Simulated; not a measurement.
AgI (rock salt, space group No. 225), PBEsol in a plane-wave PAW code. The conduction-band minimum lies at X, with 3 equivalent valleys. Second derivatives d²E/dk² of the lowest band at one valley (eV·Å²), along Cartesian directions:

```csv
direction,d²E/dk²
[100],17.17
[010],36.07
[001],36.07
[110],26.62
[101],26.62
[011],36.05
```

### Question
Find the principal effective masses, the density-of-states mass and the conductivity mass.

### Answer
Off-diagonal terms follow from H_xy = H[110] − (H_xx + H_yy)/2, and m*/mₑ = 7.620 eV·Å² over each eigenvalue: 0.21, 0.21, 0.44. One valley's DOS mass (m₁m₂m₃)^(1/3) = 0.27, conductivity mass 3/(Σ 1/mᵢ) = 0.26 mₑ.

### Question
What effective density of states Nc follows at 300 K for parabolic valleys?

### Answer
Nc = 2.509e19 × 3 × (0.27)^(3/2) ≈ 1.1e19 cm⁻³.

Space group Fm-3m (rock salt). This is a known high-pressure phase of the composition, computed here at zero pressure and temperature. Symmetry was held in the PBEsol relaxation; its stability against distortions is not shown here. The run is not spin-polarised. Scalar-relativistic: spin–orbit coupling is off unless named, which matters more the heavier the elements.

Potentials: the later of the program's two PAW sets.

Edges and masses are those of Kohn–Sham bands, whose gap is no quasiparticle gap.
